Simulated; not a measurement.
Nb2F2N:
```yaml
crystal:
  lattice:
    - [2.88422, 0.00000, 0.00000]
    - [-1.44211, 2.49781, 0.00000]
    - [0.00000, 0.00000, 38.00000]
  atoms:
    - { symbol: F, position: [0.33333, 0.66667, 0.42385] }
    - { symbol: Nb, position: [0.66667, 0.33333, 0.46277] }
    - { symbol: N, position: [0.00000, 0.00000, 0.50000] }
    - { symbol: Nb, position: [0.33333, 0.66667, 0.53723] }
    - { symbol: F, position: [0.66667, 0.33333, 0.57615] }
```
Free-standing layer in the xy plane with vacuum along z and no interaction between images.

Relaxed with r²SCAN+D4. Special points in fractions of this cell's reciprocal vectors: Γ (0.000, 0.000, 0.000); M (0.500, 0.000, 0.000); K (0.333, 0.333, 0.000).

Problem. List the band energies nearest the Fermi level at these points for r²SCAN+D4 (plane waves, PAW).

Solution. In eV from the Fermi level; about four levels below and three above (degenerate sets whole), none deeper than 8.9 eV; points with the same levels are listed once.

```
k                    below                above
-  -----------------------  -------------------
Γ  -3.01 -0.77 -0.77 -0.15  0.68 0.68 1.86 1.86
M  -5.98 -4.84 -4.19 -1.64       2.46 2.62 3.33
K  -6.64 -6.64 -6.37 -0.70       0.21 0.30 0.30
```

Space group P-3m1 (M2XT2 MXene (fcc sites)-type). The layer was typed in or built on a layer type; whether it exists free-standing was not checked. The cell was relaxed with r²SCAN+D4 under the symmetry of its start; whether a distortion lowers the energy is not shown. The workflow began spin-polarised and lost its moments. Scalar-relativistic: spin–orbit coupling is off unless named, which matters more the heavier the elements.

Potentials: the later of the program's two PAW sets.
